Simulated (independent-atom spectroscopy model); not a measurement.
Peak areas are calculated for a homogeneous solid (computed cross sections, dipole angular factors, TPP-2M paths, tabulated binding energies of the elements, no chemical shifts). The TPP-2M gap parameter is set to 0, which shortens the paths if the solid is an insulator. At this photon energy non-dipole terms are ignored and TPP-2M is extrapolated. Listed are full shells bound by more than 14 eV, with kinetic energy above 150 eV and area above 1 % of the strongest (a doublet is listed only if both partners pass the cuts on binding and kinetic energy, and then whole if its stronger partner passes 1 %); Auger lines and the 2s levels of N, O and F are left out, and shallow levels are bands in real solids. Conditions: photon energy 9251.7 eV, 45° between source and analyser; density 5.234 g/cm³.

Question: Every element of the compound shows at least one peak. Which elements are present, and in what ratio?

```tsv
binding energy (eV)	relative intensity
18.1	3.0
20.7	2.3
83.3	6.1
106.4	3.8
136.9	2.9
141.7	2.4
147.0	3.5
230.9	4.4
412.2	23.8
434.3	18.0
643.5	31.1
761.9	18.4
891.8	14.7
1839.0	8.2
2472.0	51.4
2484.0	92.4
2586.0	69.0
3066.0	100.0
3554.0	53.6
3851.0	36.2
```

In this model the signal per atom, relative to the largest, is 1.00 for the peak at 3066.0, 0.257 for the peak at 2472.0, 0.165 for the peak at 1839.0.

Answer: SiPb₂S₄. Assignments: 18.1 Pb 5d5/2, 20.7 Pb 5d3/2, 83.3 Pb 5p3/2, 106.4 Pb 5p1/2, 136.9 Pb 4f7/2, 141.7 Pb 4f5/2, 147.0 Pb 5s, 230.9 S 2s, 412.2 Pb 4d5/2, 434.3 Pb 4d3/2, 643.5 Pb 4p3/2, 761.9 Pb 4p1/2, 891.8 Pb 4s, 1839.0 Si 1s, 2472.0 S 1s, 2484.0 Pb 3d5/2, 2586.0 Pb 3d3/2, 3066.0 Pb 3p3/2, 3554.0 Pb 3p1/2, 3851.0 Pb 3s. Intensity over signal per atom gives Pb 100.0/1.00 ≈ 100, S 51.4/0.257 ≈ 200, Si 8.2/0.165 ≈ 50, in the ratio 2 : 4 : 1.
